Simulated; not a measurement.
B₆P:
```
B6P
1.0
    2.98963     1.72606     3.94286
   -2.98963     1.72606     3.94286
    0.00000    -3.45213     3.94286
B P
12 2
Direct
  0.18389   0.71752   0.18389
  0.81611   0.28248   0.81611
  0.18389   0.18389   0.71752
  0.81611   0.81611   0.28248
  0.71752   0.18389   0.18389
  0.28248   0.81611   0.81611
  0.01277   0.32657   0.01277
  0.98723   0.67343   0.98723
  0.01277   0.01277   0.32657
  0.98723   0.98723   0.67343
  0.32657   0.01277   0.01277
  0.67343   0.98723   0.98723
  0.40514   0.40514   0.40514
  0.59486   0.59486   0.59486
```

Relaxed with r²SCAN.

Question: Give charges and volumes of the independent atoms from Bader basins, DFT-r²SCAN with PAW potentials.

Answer: 

```json
[
 {"atom": "B1", "Bader charge (e)": "+0.12", "Bader volume (Å³)": "6.6"},
 {"atom": "B7", "Bader charge (e)": "+0.14", "Bader volume (Å³)": "7.8"},
 {"atom": "P13", "Bader charge (e)": "-0.81", "Bader volume (Å³)": "17.9"}
]
```

Space group R-3m. The first step of the workflow began from a Materials Project structure, measured or hypothetical; the Crystallography Open Database copy checked does not list it. Its standing as an ambient phase is unchecked. The r²SCAN relaxation kept the symmetry of its start; its stability against distortions is not shown here.

Potentials: the earlier of the program's two PAW sets. The files were generated under PBE; for other functionals the program regenerates the frozen cores, and for LDA and PBEsol the local potential too.
